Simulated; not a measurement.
ZrMo (rock salt, Fm-3m), PBEsol (plane waves, PAW), all energies at zero smearing, with the estimated change up to a 700 eV cutoff added, with one set of potentials and settings (totals compare only within such a set). Cell of 2 atoms (1 Mo, 1 Zr): -9024.153 eV.

```json
[
 {"element": "Mo", "reference phase": "Im-3m, 1 atoms in the cell", "E (eV/atom)": "-4897.5018"},
 {"element": "Zr", "reference phase": "Cmmm, 3 atoms in the cell", "E (eV/atom)": "-4128.6684"}
]
```

Formation energy per atom, worked out: (-9024.153 − 1×(-4897.5018) − 1×(-4128.6684))/2 = 1.009 eV/atom (97 kJ per mol of atoms), at 0 K, without zero-point energy or fitted corrections.

The start of the workflow was typed in or built on a structure type; neither database checked (COD, Materials Project) lists it. Whether it is the stable phase at ambient conditions was not checked. The cell was relaxed with PBEsol under the symmetry of its start. At this level the phase is mechanically unstable. The run is not spin-polarised. Its formation energy is positive at this level, so the cell may be metastable or incomplete. The references are the lowest solids computed at this level, not always the standard phases.

Potentials: the earlier of the program's two PAW sets. The files were generated under PBE; for other functionals the program regenerates the frozen cores, and for LDA and PBEsol the local potential too.
